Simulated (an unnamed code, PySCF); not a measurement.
### Question
Name substances whose values fall in all of these windows: highest occupied level -8.4 to -6.1 eV (M06-2X/def2-TZVPD, PySCF); atomisation energy 670 to 900 kcal/mol (CCSD(T)/CBS(cc-pV(T+d)Z,cc-pV(Q+d)Z) + [CCSDT(Q) - CCSD(T)]/cc-pV(D+d)Z + core + X2C, the unnamed code); mean static polarisability 46 to 58 bohr³ (PBE/def2-TZVPD, PySCF).

### Answer
This is not unique; one that fits is 

```
substance           highest occupied level  atomisation energy  mean static polarisability                                                                                                                                        conditions
------------------  ----------------------  ------------------  --------------------------  ------------------------------------------------------------------------------------------------------------------------------------------------
C2H6S (SMILES CSC)                -7.48 eV      770.1 kcal/mol                  51.0 bohr³  gas phase, geometry TPSSh-D3(BJ)/def2-TZVP; electronic, to ground-state atoms. No spin-orbit coupling; gas phase, geometry PBE0-D3(BJ)/def2-TZVP
```

Stability and synthesis are not judged here.
